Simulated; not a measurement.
Total density of states per atom from plane-wave PAW PBE, in 0.25 eV bins, energy from the Fermi level:

```json
[
 {"E (eV)": "-7.85", "states/eV/atom": "0.54"},
 {"E (eV)": "-7.60", "states/eV/atom": "0.28"},
 {"E (eV)": "-7.35", "states/eV/atom": "0.19"},
 {"E (eV)": "-7.10", "states/eV/atom": "0.16"},
 {"E (eV)": "-6.85", "states/eV/atom": "0.15"},
 {"E (eV)": "-6.60", "states/eV/atom": "0.25"},
 {"E (eV)": "-6.35", "states/eV/atom": "0.29"},
 {"E (eV)": "-6.10", "states/eV/atom": "0.05"},
 {"E (eV)": "-5.85", "states/eV/atom": "0.05"},
 {"E (eV)": "-5.60", "states/eV/atom": "0.10"},
 {"E (eV)": "-5.35", "states/eV/atom": "0.20"},
 {"E (eV)": "-5.10", "states/eV/atom": "0.36"},
 {"E (eV)": "-4.85", "states/eV/atom": "0.56"},
 {"E (eV)": "-4.60", "states/eV/atom": "0.41"},
 {"E (eV)": "-4.35", "states/eV/atom": "0.77"},
 {"E (eV)": "-4.10", "states/eV/atom": "0.54"},
 {"E (eV)": "-3.85", "states/eV/atom": "0.44"},
 {"E (eV)": "-3.60", "states/eV/atom": "0.66"},
 {"E (eV)": "-3.35", "states/eV/atom": "0.61"},
 {"E (eV)": "-3.10", "states/eV/atom": "0.64"},
 {"E (eV)": "-2.85", "states/eV/atom": "0.59"},
 {"E (eV)": "-2.60", "states/eV/atom": "0.69"},
 {"E (eV)": "-2.35", "states/eV/atom": "0.37"},
 {"E (eV)": "-2.10", "states/eV/atom": "0.93"},
 {"E (eV)": "-1.85", "states/eV/atom": "1.02"},
 {"E (eV)": "-1.60", "states/eV/atom": "1.13"},
 {"E (eV)": "-1.35", "states/eV/atom": "0.71"},
 {"E (eV)": "-1.10", "states/eV/atom": "0.26"},
 {"E (eV)": "-0.85", "states/eV/atom": "0.18"},
 {"E (eV)": "-0.60", "states/eV/atom": "0.23"},
 {"E (eV)": "-0.35", "states/eV/atom": "0.14"},
 {"E (eV)": "-0.10", "states/eV/atom": "0.20"},
 {"E (eV)": "0.15", "states/eV/atom": "0.24"},
 {"E (eV)": "0.40", "states/eV/atom": "0.38"},
 {"E (eV)": "0.65", "states/eV/atom": "0.37"},
 {"E (eV)": "0.90", "states/eV/atom": "0.10"},
 {"E (eV)": "1.15", "states/eV/atom": "0.10"},
 {"E (eV)": "1.40", "states/eV/atom": "0.76"},
 {"E (eV)": "1.65", "states/eV/atom": "1.09"},
 {"E (eV)": "1.90", "states/eV/atom": "1.01"},
 {"E (eV)": "2.15", "states/eV/atom": "0.55"},
 {"E (eV)": "2.40", "states/eV/atom": "0.84"},
 {"E (eV)": "2.65", "states/eV/atom": "0.83"},
 {"E (eV)": "2.90", "states/eV/atom": "0.85"},
 {"E (eV)": "3.15", "states/eV/atom": "0.93"},
 {"E (eV)": "3.40", "states/eV/atom": "0.48"},
 {"E (eV)": "3.65", "states/eV/atom": "0.36"},
 {"E (eV)": "3.90", "states/eV/atom": "0.36"},
 {"E (eV)": "4.15", "states/eV/atom": "0.63"},
 {"E (eV)": "4.40", "states/eV/atom": "0.72"},
 {"E (eV)": "4.65", "states/eV/atom": "0.90"}
]
```

Task: Which of these materials gives this?
A. TaP4Si2, MA2Z4 (prismatic core, outer Z over the empty site)-type layer
B. ZrGe2P4, MA2Z4 (octahedral core, outer Z over the far inner Z)-type layer
C. YGe2P4, MA2Z4 (octahedral core, outer Z over the far inner Z)-type layer
D. TiP4Si2, MA2Z4 (octahedral core, outer Z over the far inner Z)-type layer

Result: D, TiP4Si2, MA2Z4 (octahedral core, outer Z over the far inner Z)-type layer

Space group P-3m1 (MA2Z4 (octahedral core, outer Z over the far inner Z)-type). The layer was typed in or built on a layer type; whether it exists free-standing was not checked. Symmetry was held in the PBE relaxation; whether a distortion lowers the energy is not shown. No spin polarisation was allowed.

Potentials: the later of the program's two PAW sets.
